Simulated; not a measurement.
CsCl (rock salt), relaxed and computed with several functionals (plane waves, PAW).

| functional | a (Å) | gap (eV) | B₀ by P(V) fit (GPa) |
|---|---|---|---|
| LDA | 6.737 | 4.73 | 19.4 |
| HSE06 | 7.040 | 6.13 | 12.9 |
| r²SCAN | ___ | ___ | ___ |

Question: Some entries are withheld; supply them.

Answer: 
- r²SCAN, a (Å): 7.006
- r²SCAN, gap (eV): 5.48
- r²SCAN, B₀ by P(V) fit (GPa): 14.3

Not the usual ambient phase: CsCl, rock salt. All cells were relaxed under the symmetry of their starts (and spin orders); stability against distortions was not tested throughout. Spin–orbit coupling is left out wherever it is not named.

Potentials: the earlier of the program's two PAW sets. The files were generated under PBE; for other functionals the program regenerates the frozen cores, and for LDA and PBEsol the local potential too.

The program is a plane-wave DFT code.
